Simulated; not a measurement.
CaTiO3 in space group R-3c (No. 167; Ca on 6a, Ti on 6b, O on 18e) at seven volumes, PBEsol in a plane-wave PAW code, shape and atoms relaxed at each. One row is withheld.

```json
[
 {"V (Å³/atom)": "10.089", "P (GPa)": "21.39"},
 {"V (Å³/atom)": "10.422", "P (GPa)": "13.14"},
 {"V (Å³/atom)": "10.754", "P (GPa)": "6.07"},
 {"V (Å³/atom)": "11.087", "P (GPa)": "0.00"},
 {"V (Å³/atom)": "11.420", "P (GPa)": "?"},
 {"V (Å³/atom)": "11.752", "P (GPa)": "-9.66"},
 {"V (Å³/atom)": "12.085", "P (GPa)": "-13.47"}
]
```

**Question.** Fit the shown pressures and predict the withheld one.

**Answer.** Third-order Birch–Murnaghan: P = (3/2)B₀(x^(7/2) − x^(5/2))[1 + (3/4)(B′ − 4)(x − 1)] with x = (V₀/V)^(2/3). Least squares on the six rows gives V₀ = 11.087 Å³/atom, B₀ = 186.7 GPa, B′ = 4.11. At V = 11.420, x = 0.9805 and P = -5.20 GPa. The run itself gave -5.20 GPa.

The start of the workflow was typed in or built on a structure type; neither database checked (COD, Materials Project) lists it. COD files the formula under space group No. 11, 62, 65, 140, 221. Whether it is the stable phase at ambient conditions was not checked. Symmetry was held in the PBEsol relaxation. At this level the phase is dynamically unstable (imaginary phonons). The workflow began spin-polarised and lost its moments.

Potentials: the earlier of the program's two PAW sets. The files were generated under PBE; for other functionals the program regenerates the frozen cores, and for LDA and PBEsol the local potential too.
